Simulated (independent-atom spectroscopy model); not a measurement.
Calculated by the mixture rule from the Elam, Ravel and Sieber tables (narrow beam).

Q: What fraction of a narrow beam of 100 keV photons passes 0.70 mm of ThMn₂Co₃ (density 9.744 g/cm³)?

A: The formula mass is 518.7 g/mol (xraylib weights).

```
element  atoms  mass fraction  μ/ρ (cm²/g)  product
     Th      1         0.4473        1.830   0.8185
     Mn      2         0.2118       0.3366  0.07131
     Co      3         0.3409       0.3949   0.1346
```

The sum is μ/ρ = 1.024 cm²/g, so μ = 9.982 cm⁻¹ and the transmission is exp(−μt) = 0.497.
